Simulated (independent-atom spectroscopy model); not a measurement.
BaNiSn₃: ion backscattering

Material: BaNiSn₃, density 7.115 g/cm³ (from a DFT-relaxed cell). Calculated for a thin film: kinematic factor at the mean atomic weight, Rutherford cross section in the laboratory frame with L'Ecuyer screening, area = atoms × cross section. Energy loss, isotope splitting and nuclear resonances are left out, resolution is ideal, and atoms about as light as the ion give no peak.

Conditions: 2 MeV ⁴He ions, scattering angle 160°.

```tsv
energy (keV)	assignment	relative intensity	kinematic factor	cross section (b/sr)
1534	Ni	10.4	0.7672	1.07
1755	Sn	100.0	0.8773	3.40
1786	Ba	41.8	0.8931	4.27
```

Q: How do the shares of the listed intensity compare with the atomic fractions?

A: Sn: 65.7 % of the intensity, 60.0 % of the atoms; Ba: 27.4 % of the intensity, 20.0 % of the atoms; Ni: 6.9 % of the intensity, 20.0 % of the atoms. The Rutherford cross section grows roughly as Z².
